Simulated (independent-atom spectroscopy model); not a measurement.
# Gd₂MgSe₄: X-ray fluorescence

Material: Gd₂MgSe₄, density 6.523 g/cm³ (from a DFT-relaxed cell). Calculated with the Sherman equation for a thick sample under monochromatic light: primary fluorescence only, ideal detector. Only a fixed set of main lines is modelled (Kα, Kβ; from Sc Lℓ, Lη, Lα, Lβ1-4,6,15, Lγ1-3; from Gd Mα and Mβ, which are rough), and Siegbahn partners within 80 eV are merged at their weighted mean. Lines under 1 keV or 0.3 % are left out.

Conditions: 15 keV photons, incidence 90°, take-off 30° from the surface.

```csv
energy (keV),assignment,relative intensity,depth (μm)
6.054,"Gd Lα1,2",7.3,3.2
6.687,Gd Lβ4,1.1,3.9
6.713,Gd Lβ1,5.5,3.9
6.832,Gd Lβ3,1.6,4.0
7.102,"Gd Lβ2,15",1.7,4.4
7.790,Gd Lγ1,0.77,3.1
8.098,"Gd Lγ2,3",0.45,2.8
11.208,"Se Kα1,2",100.0,4.8
12.494,"Se Kβ1,3",18.2,5.8
12.652,Se Kβ2,1.0,5.9
```

The depth is the 1/e sampling depth of each line in this geometry.

Question: How do the shares of the listed intensity compare with the atomic fractions?

Answer: Se: 86.6 % of the intensity, 57.1 % of the atoms; Gd: 13.4 % of the intensity, 28.6 % of the atoms. Excitation, fluorescence yield and absorption in the matrix differ from line to line. No peak is listed for Mg (not excited, outside the range or under the cut).
